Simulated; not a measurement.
An input:

Input:
```yaml
crystal:
  lattice:
    - [0.0, 2.025, 2.025]
    - [2.025, 0.0, 2.025]
    - [2.025, 2.025, 0.0]
  atoms:
    - { symbol: Al, position: [0.0, 0.0, 0.0] }
kpoints:
  mp_grid: { grid: [14, 14, 14] }
basis: { xc_grid: 2 }
hamiltonian:
  xc: pbe
  dispersion: d3bj
  pseudopotentials: { paw: { folder: ./paw }, kind: paw }
scf:
  occupations: { method: gaussian, width: 0.1 }
relax:
  f_tol: 0.02
  max_steps: 150
  cell: {}
output: { eigenvalues: true }
```

### Question
How many symmetry operations and irreducible k-points will the run report?

### Answer
48 operations, 104 of 2744 k-points.

### Question
With a cutoff of 420 eV, how many plane waves at Γ?

### Answer
331.

It took very roughly 4 core-seconds on shared server cores.

Space group Fm-3m (fcc (Cu type)). The PBE+D3(BJ) relaxation kept the symmetry of its start. The pairwise dispersion correction was not fitted to metals.

Potentials: the earlier of the program's two PAW sets.

The program is a plane-wave DFT code.
